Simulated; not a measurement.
# CeTaN3: computed property card

CeTaN₃:
```
CELL_PARAMETERS angstrom
      4.01603     0.00000     0.00000
      0.00000     4.01603     0.00000
      0.00000     0.00000     4.01603
ATOMIC_POSITIONS crystal
  Ce 0.00000 0.00000 0.00000
  Ta 0.50000 0.50000 0.50000
  N  0.50000 0.50000 0.00000
  N  0.50000 0.00000 0.50000
  N  0.00000 0.50000 0.50000
```

Space group Pm-3m (No. 221), cubic perovskite; conventional cell a = 4.016 Å, b = 4.016 Å, c = 4.016 Å, α = 90.00°, β = 90.00°, γ = 90.00°.

Method: PBEsol (plane waves, PAW). Structure relaxed to zero pressure with the same functional. Other levels are named where they apply.

Cell and energy:

Volume per atom: 12.95 Å³
Density: 9.31 g/cm³
Formation energy from the elements (no fitted shifts): -1.14 eV/atom

Electronic structure:

- Electronic character = metallic (no gap)
- Density of states at the Fermi level = 0.09 states/eV per atom (mean over ±0.08 eV)
- Gap with spin–orbit coupling = none (metallic)

Magnetism:

* **Magnetic order**: non-magnetic (starting moments vanished)

Mechanics:

- Bulk modulus (Birch–Murnaghan fit) = 230 GPa
- Pressure derivative B′ = 4.1
- Elastic constants (relaxed ions, GPa) = C11 = 480, C12 = 105, C44 = 81.2
- Mechanical stability = stable (all eigenvalues of C positive)
- Hill bulk and shear moduli = 230 and 114 GPa
- Young's modulus = 294 GPa
- Poisson's ratio = 0.29
- Debye temperature from the elastic constants = 495 K

Phonons:

- Highest zone-centre frequency: 729 cm^-1
- Zone-centre stability: unstable, softest mode 289i cm⁻¹

The start of the workflow was typed in or built on a structure type; neither database checked (COD, Materials Project) lists it. Whether it is the stable phase at ambient conditions was not checked. The PBEsol relaxation kept the symmetry of its start. The workflow began spin-polarised and lost its moments. The 4f shell is in the valence. No Hubbard U is applied. As this level gives no gap, shear constants depend on the k-mesh and smearing (Fermi–Dirac, 0.1 eV here). As this level gives no gap, phonon frequencies hold no LO–TO term and depend on the k-mesh and smearing (Fermi–Dirac, 0.1 eV here). On the denser mesh and wider smearing of the elastic run this cell carries a stress of 0.3 GPa. The references are the lowest solids computed at this level, not always the standard phases (solids in place of the gases). Scalar-relativistic: spin–orbit coupling is off unless named, which matters more the heavier the elements.

Potentials: the earlier of the program's two PAW sets. The files were generated under PBE; for other functionals the program regenerates the frozen cores, and for LDA and PBEsol the local potential too.
